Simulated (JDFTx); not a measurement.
```json
{
 "surface": "ScB2(0001), B outermost, slab composition ScB4",
 "bulk": "ScB2, P6/mmm, lattice of mp-2252 (not re-optimised)",
 "slab": "5 atoms in 3 planes, 1x1, 3.5 Å between the outermost planes",
 "in-plane cell": "3.145 × 3.145 Å, 8.57 Å²",
 "cell_height": "19.5 Å",
 "sampling": "8×8×1 k mesh, Fermi smearing 0.01 Ha, no spin polarisation"
}
```

Whether this polymorph is the ambient one wasn't checked. Neither spin polarisation nor a larger cell was tried.

All numbers are PBE, GBRV ultrasoft potentials, plane waves to 20/100 Ha results from a modified build of JDFTx, not measurements. Vacuum. The outer atoms relax from bulk positions, keeping the cell's symmetry; the lattice is not PBE's own optimum in this code, and that strain can shift the moves by a few hundredths of an ångström. Input:

```
lattice \
  5.9439634875 -2.9719817437 0.0000000000 \
  0.0000000000 5.1476233743 0.0000000000 \
  0.0000000000 0.0000000000 36.8496594302
coords-type Lattice
ion B 0.3333333330 0.6666666670 -0.0906512820 1
ion B 0.6666666670 0.3333333330 -0.0906512820 1
ion B 0.3333333330 0.6666666670 0.0906512820 1
ion B 0.6666666670 0.3333333330 0.0906512820 1
ion Sc 0.0000000000 0.0000000000 0.0000000000 0
ion-species pseudo/b_pbe_v1.4.upf
ion-species pseudo/sc_pbe_v1.upf
elec-cutoff 20 100
elec-ex-corr gga-PBE
coulomb-interaction Slab 001
coulomb-truncation-embed 0 0 0
kpoint-folding 8 8 1
elec-smearing Fermi 0.01
lcao-params 10
elec-n-bands 22
electronic-scf nIterations 100 energyDiffThreshold 1e-07
ionic-minimize nIterations 10 energyDiffThreshold 1e-5 knormThreshold 4e-4
dump-name vac.$VAR
dump End State Ecomponents EigStats BandEigs Forces ElecDensity IonicPositions Fillings Kpoints Dtot
```

How far do the free atoms of the upper face move along the normal, and how much energy is released?

B (atom 3) -0.09 Å, B (atom 4) -0.09 Å (positive: outward). The free energy falls by 0.051 eV per cell, 47 mJ/m².
